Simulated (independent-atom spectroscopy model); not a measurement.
## Simulated characterisation of NaEuNb₂O₆

Density 5.694 g/cm³ (from a DFT-relaxed cell); formula mass 457 g/mol; mass fractions Na 5.0 %, Eu 33.3 %, Nb 40.7 %, O 21.0 %.

**Photon attenuation.** Computed as the mass-weighted sum of elemental attenuation coefficients from the Elam tables.

```
hν (keV)  μ/ρ (cm²/g)  half-value layer (mm)  photo (%)  coherent (%)  incoherent (%)
    4.06        586.8                0.00207       99.3           0.7             0.0
      10        122.2                0.00996       98.2           1.8             0.1
    36.9        9.045                  0.135       94.1           4.5             1.3
      40        7.286                  0.167       93.4           5.0             1.7
   59.54        5.648                  0.216       94.4           3.4             2.2
    87.5        2.073                  0.587       89.2           4.8             6.0
     100        1.474                  0.826       86.4           5.4             8.3
   122.1       0.8991                   1.35       80.7           6.2            13.1
   140.5       0.6459                   1.88       75.5           6.7            17.8
     200       0.3080                   3.95       58.4           7.4            34.2
```

**Photoelectron survey.** Simulated survey. Each area is atoms × Dirac-Hartree-Slater cross section × dipole angular factor (unpolarised light) × TPP-2M mean free path, with flat transmission and tabulated elemental binding energies, so there are no chemical shifts. The TPP-2M gap parameter is set to 0, which shortens the paths if the solid is an insulator. At this photon energy non-dipole terms are ignored and TPP-2M is extrapolated. Listed are full shells bound by more than 14 eV, with kinetic energy above 150 eV and area above 1 % of the strongest (a doublet is listed only if both partners pass the cuts on binding and kinetic energy, and then whole if its stronger partner passes 1 %); Auger lines and the 2s levels of N, O and F are left out, and shallow levels are bands in real solids.

Conditions: photon energy 9251.7 eV, 54.7° between source and analyser.

| binding energy (eV) | assignment | relative intensity |
| --- | --- | --- |
| 22.0 | Eu 5p | 2.3 |
| 30.8 | Nb 4p3/2 | 2.1 |
| 32.0 | Eu 5s | 1.2 |
| 32.6 | Nb 4p1/2 | 1.2 |
| 56.4 | Nb 4s | 2.9 |
| 127.7 | Eu 4d5/2 | 3.9 |
| 133.0 | Eu 4d3/2 | 3.0 |
| 202.3 | Nb 3d5/2 | 1.9 |
| 205.0 | Nb 3d3/2 | 1.3 |
| 257.0 | Eu 4p3/2 | 10.5 |
| 284.0 | Eu 4p1/2 | 6.2 |
| 360.0 | Eu 4s | 7.0 |
| 360.6 | Nb 3p3/2 | 14.6 |
| 376.1 | Nb 3p1/2 | 8.3 |
| 466.6 | Nb 3s | 16.7 |
| 532.0 | O 1s | 10.4 |
| 1070.8 | Na 1s | 6.3 |
| 1127.5 | Eu 3d5/2 | 18.6 |
| 1158.6 | Eu 3d3/2 | 13.8 |
| 1481.0 | Eu 3p3/2 | 43.5 |
| 1614.0 | Eu 3p1/2 | 25.3 |
| 1800.0 | Eu 3s | 25.0 |
| 2371.0 | Nb 2p3/2 | 77.8 |
| 2465.0 | Nb 2p1/2 | 43.9 |
| 2698.0 | Nb 2s | 73.7 |
| 6977.0 | Eu 2p3/2 | 100.0 |
| 7617.0 | Eu 2p1/2 | 46.0 |
| 8052.0 | Eu 2s | 23.6 |
